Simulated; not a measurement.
Ge$_{4}$Ir:
Space group P3₁21 (No. 152); a = b = 6.233 Å, c = 7.807 Å, α = β = 90.00°, γ = 120.00°

```
atom  site  symmetry       x       y       z
----  ----  --------  ------  ------  ------
Ge      3a       .2.  0.3847  0.3847  0.0000
Ge      3a       .2.  0.9265  0.9265  0.0000
Ge      6c         1  0.2194  0.4812  0.4499
Ir      3b       .2.  0.6827  0.6827  0.5000
```

Relaxed at zero pressure with r²SCAN (plane waves, PAW).

Task: The volume is raised by 6 % and shape and atoms relax at that volume. What pressure results, and how do the axes share the change?

Result: -6.2 GPa; a 2.0 %, b 2.0 %, c 1.8 %; the energy rises by 21 meV/atom.

Task: Give the new structure.

Result: 
Space group P3₁21 (No. 152); a = b = 6.361 Å, c = 7.947 Å, α = β = 90.00°, γ = 120.00°

```
atom  site  symmetry       x       y       z
----  ----  --------  ------  ------  ------
Ge      3a       .2.  0.3854  0.3854  0.0000
Ge      3a       .2.  0.9338  0.9338  0.0000
Ge      6c         1  0.2210  0.4808  0.4483
Ir      3b       .2.  0.6809  0.6809  0.5000
```

The phase is kept; no other phase was compared at this pressure.

Space group P3_121. The first step of the workflow began from a Materials Project structure, measured or hypothetical; the Crystallography Open Database copy checked does not list it. Its standing as an ambient phase is unchecked. The r²SCAN relaxation kept the symmetry of its start; its stability against distortions is not shown here. The run is not spin-polarised. Spin–orbit coupling is left out wherever it is not named.

Potentials: the later of the program's two PAW sets.
